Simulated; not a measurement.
A starting guess for B$_{2}$W:

```yaml
crystal:
  lattice:
    - [2.90676, 0.00000, 0.00000]
    - [-1.45338, 2.51733, 0.00000]
    - [0.00000, 0.00000, 7.47291]
  atoms:
    - { symbol: W, position: [0.66667, 0.33333, 0.75000] }
    - { symbol: W, position: [0.33333, 0.66667, 0.25000] }
    - { symbol: B, position: [0.66667, 0.33333, 0.45220] }
    - { symbol: B, position: [0.33333, 0.66667, 0.54780] }
    - { symbol: B, position: [0.33333, 0.66667, 0.95220] }
    - { symbol: B, position: [0.66667, 0.33333, 0.04780] }
```

### Question
What pressure and largest force component does the unnamed program at the r²SCAN level (PAW) find here?

### Answer
18.4 GPa and 1.44 eV/Å.

### Question
Cell and atoms are relaxed under the start's symmetry. What changes?

### Answer
The volume grows by 4.6 % and the energy changes by -60 meV/atom; space group P6_3/mmc. Structure at the end of this first relaxation, on a coarse k-mesh:
```yaml
crystal:
  lattice:
    - [2.92482, 0.00000, 0.00000]
    - [-1.46241, 2.53297, 0.00000]
    - [0.00000, 0.00000, 7.72348]
  atoms:
    - { symbol: W, position: [0.66667, 0.33333, 0.75000] }
    - { symbol: W, position: [0.33333, 0.66667, 0.25000] }
    - { symbol: B, position: [0.66667, 0.33333, 0.45974] }
    - { symbol: B, position: [0.33333, 0.66667, 0.54026] }
    - { symbol: B, position: [0.33333, 0.66667, 0.95974] }
    - { symbol: B, position: [0.66667, 0.33333, 0.04026] }
```

The start of the workflow was typed in or built on a structure type; the Crystallography Open Database files this formula in space group No. 194, but the cells were not matched. Its standing as an ambient phase is unchecked. Symmetry was held in the r²SCAN relaxation; its stability against distortions is not shown here. No spin polarisation was allowed. Spin–orbit coupling is left out wherever it is not named.

Potentials: the earlier of the program's two PAW sets. The files were generated under PBE; for other functionals the program regenerates the frozen cores, and for LDA and PBEsol the local potential too.
